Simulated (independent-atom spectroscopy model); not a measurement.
## X-ray reflectivity of ZrO₂ / Si

Simulated: specular X-ray reflectivity by Parratt recursion with Névot-Croce roughness and Henke factors; no beam divergence or background; θ is the grazing angle of incidence, not 2θ. Photon energy 10000 eV; layers from the top.

```
layer  density (g/cm³)  thickness (nm)  roughness of its top (nm)
 ZrO₂             5.15            1.97                       0.58
   Si             2.33       substrate                       0.31
```

```csv
θ (°),log₁₀ R
0.1,-0.01
0.15,-0.03
0.2,-0.71
0.25,-1.23
0.3,-1.55
0.35,-1.78
0.4,-1.97
0.45,-2.13
0.5,-2.28
0.55,-2.42
0.6,-2.55
0.65,-2.68
0.7,-2.80
0.75,-2.92
0.8,-3.05
0.85,-3.17
0.9,-3.29
0.95,-3.42
1,-3.55
1.05,-3.68
1.1,-3.82
1.15,-3.96
1.2,-4.11
1.25,-4.26
1.3,-4.42
1.35,-4.59
1.4,-4.77
1.45,-4.97
1.5,-5.17
1.55,-5.40
1.6,-5.64
1.65,-5.89
1.7,-6.14
1.75,-6.34
1.8,-6.43
1.85,-6.42
1.9,-6.37
1.95,-6.31
2,-6.26
2.05,-6.23
```

The reflectivity stays below one half from 0.2° on. Away from its ends the grid shows 1 minimum deeper than 0.02 in log₁₀ R, and log₁₀ R is -6.2 at 2.05°.
